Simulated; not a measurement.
C:
Space group R-3m, hexagonal axes (No. 166); a = b = 2.507 Å, c = 30.950 Å, α = β = 90.00°, γ = 120.00°

```tsv
atom	site	symmetry	x	y	z
C	6c	3m	0.0000	0.0000	0.4253
C	6c	3m	0.0000	0.0000	0.1584
C	6c	3m	0.0000	0.0000	0.1087
C	6c	3m	0.0000	0.0000	0.0248
C	6c	3m	0.0000	0.0000	0.3749
```
(The calculation used a cell of 10 atoms; values per cell refer to that cell.)

Relaxed with PBEsol.

**Question.** Which orbitals make up the states near the band edges in PBEsol (plane waves, PAW)?

**Answer.** Top 1 eV of the valence band: C 2p 99 %. Bottom 1 eV of the conduction band: C 2p 54 %, C 2s 35 %, outside the projected shells 11 %. Projections are on Löwdin-orthogonalised atomic valence shells; empty p or d shells of many metals are not among them.

**Question.** Tabulate the density of states.

**Answer.** States/eV per cell of 10 atoms, in 0.25 eV bins, energy from the valence-band maximum.

```csv
E (eV),total,C 2p,C 2s
-7.85,2.59,2.23,0.35
-7.60,2.73,2.38,0.35
-7.35,2.89,2.54,0.34
-7.10,2.94,2.61,0.33
-6.85,3.11,2.79,0.31
-6.60,3.35,3.05,0.30
-6.35,3.43,3.14,0.28
-6.10,3.71,3.43,0.28
-5.85,3.67,3.40,0.26
-5.60,3.25,3.02,0.23
-5.35,3.51,3.30,0.20
-5.10,3.91,3.71,0.19
-4.85,3.47,3.28,0.18
-4.60,3.48,3.30,0.17
-4.35,3.94,3.77,0.16
-4.10,3.95,3.80,0.14
-3.85,3.86,3.72,0.13
-3.60,3.58,3.45,0.11
-3.35,3.13,3.03,0.09
-3.10,2.88,2.79,0.08
-2.85,2.31,2.24,0.06
-2.60,1.92,1.86,0.05
-2.35,1.64,1.59,0.04
-2.10,1.42,1.38,0.03
-1.85,1.19,1.16,0.03
-1.60,1.02,1.00,0.02
-1.35,0.86,0.84,0.01
-1.10,0.71,0.70,0.01
-0.85,0.55,0.54,0.01
-0.60,0.40,0.39,0.00
-0.35,0.26,0.26,0.00
-0.10,0.07,0.07,0.00
0.15,0.00,0.00,0.00
0.40,0.00,0.00,0.00
0.65,0.00,0.00,0.00
0.90,0.00,0.00,0.00
1.15,0.00,0.00,0.00
1.40,0.00,0.00,0.00
1.65,0.00,0.00,0.00
1.90,0.00,0.00,0.00
2.15,0.00,0.00,0.00
2.40,0.00,0.00,0.00
2.65,0.00,0.00,0.00
2.90,0.00,0.00,0.00
3.15,0.00,0.00,0.00
3.40,0.00,0.00,0.00
3.65,0.00,0.00,0.00
3.90,0.00,0.00,0.00
4.15,0.00,0.00,0.00
4.40,0.13,0.06,0.06
4.65,0.81,0.38,0.35
4.90,1.10,0.55,0.43
5.15,1.62,0.90,0.54
5.40,3.29,2.05,0.84
5.65,3.55,2.31,0.83
5.90,3.12,2.07,0.69
6.15,2.95,1.87,0.68
6.40,3.04,1.97,0.67
6.65,3.25,2.21,0.65
6.90,3.07,2.03,0.62
7.15,3.50,2.41,0.63
7.40,4.23,3.01,0.69
7.65,4.15,2.97,0.65
7.90,3.82,2.73,0.59
8.15,4.12,2.97,0.60
8.40,3.90,2.78,0.60
8.65,4.53,3.18,0.76
8.90,4.49,3.03,0.86
9.15,4.12,2.76,0.80
```

The workflow started from a Materials Project entry (that database holds measured and hypothetical structures alike); the Crystallography Open Database files this formula in space group No. 166, but the cells were not matched. It is not the phase usual at ambient conditions (space group No. 194, 227). The cell was relaxed with PBEsol under the symmetry of its start; its stability against distortions is not shown here.

Potentials: the later of the program's two PAW sets.
